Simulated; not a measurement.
Property card for two-dimensional Zr$_{2}$F$_{2}$N

Zr₂F₂N:
```xyz
5
Lattice="3.1447 0.0000 0.0000 -1.5724 2.7234 0.0000 0.0000 0.0000 37.0000" Properties=species:S:1:pos:R:3 pbc="T T F"
F      0.0000     0.0000    15.7508
Zr     1.5724     0.9078    17.1488
N      0.0000     0.0000    18.5000
Zr     0.0000     1.8156    19.8512
F      0.0000     0.0000    21.2492
```
The run is spin-polarised; the small moments on the two Zr atoms are parallel.
The layer is periodic in x and y and isolated along z.

Method: plane-wave PAW PBE. Lattice and atoms are relaxed at this level; other levels are named.

### Structure

```yaml
In-plane lattice: a = 3.145 Å
distance_between_the_outermost_nuclei: 5.50 Å
```

### Electronic structure

```yaml
electronic_character: metallic
work_function: 4.14 eV
```

### Magnetism

```yaml
magnetic_order: weakly ferromagnetic on a 24×24 k-mesh, non-magnetic on 18×18
net_moment: 0.06 μB per atom (24×24 k-mesh; not converged)
```

Space group P-3m1 (M2XT2 MXene (hcp sites)-type). The layer was typed in or built on a layer type; whether it exists free-standing was not checked. The PBE relaxation kept the symmetry of its start; its stability against distortions is not shown here. Only a ferromagnetic start was tried. Its moment vanishes on the coarser k-mesh, so whether the layer is magnetic at all in PBE is left open. No Hubbard U is applied.

Potentials: the later of the program's two PAW sets.
